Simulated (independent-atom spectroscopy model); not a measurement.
Simulated microprobe data: single-scattering Monte Carlo (8000 tracks, Dirac elastic cross sections, Joy-Luo stopping), k-ratios against notional pure-element standards, absorption on the way out, no fluorescence or Coster-Kronig feeding. H to Be give no line.

Q: At 25 keV and take-off angle 40° a compound of density 8.814 g/cm³ gives the k-ratios Eu Lα 0.270, As Lα 0.127, Pd Lα 0.329. It holds only these elements. What is its simplest formula?

A: The composition follows by iterating the matrix correction: EuAs₂Pd₂, with mass fractions Eu 29.5 %, As 29.1 %, Pd 41.3 %. The matrix corrections, mass fraction over k-ratio, are Eu 1.09, As 2.29, Pd 1.26; the escaping fractions of the generated X-rays are Eu 0.85, As 0.22, Pd 0.58.

Run: 1.1 s of CPU time on 1 thread of Intel(R) Xeon(R) Processor @ 2.60GHz (shared host), peak memory 0.87 GiB. The time includes the standards where they had not yet been cached.
